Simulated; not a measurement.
Task: LaTe₂ in space group P4/nmm (No. 129; Te on 2a, Te on 2c, La on 2c) is relaxed with the unnamed program at the PBEsol level (PAW). What lattice parameters of the conventional cell result?

Result: a = 4.495 Å, c = 9.106 Å.

Task: Give the free coordinates with the occupied sites.

Result: In one choice of origin and axes:

| atom | site | symmetry | x | y | z |
|---|---|---|---|---|---|
| Te | 2a | -4m2 | 0.0000 | 0.0000 | 0.0000 |
| Te | 2c | 4mm | 0.0000 | 0.5000 | 0.3653 |
| La | 2c | 4mm | 0.5000 | 0.0000 | 0.2733 |

Task: Is it a metal or does it have a gap at this level?

Result: No gap at this level.

The workflow started from an entry of the Crystallography Open Database (COD), which files this formula under 2 space groups. Whether it is the stable phase at ambient conditions was not checked. The PBEsol relaxation kept the symmetry of its start; whether a distortion lowers the energy is not shown. Spin–orbit coupling is left out wherever it is not named.

Potentials: the later of the program's two PAW sets.
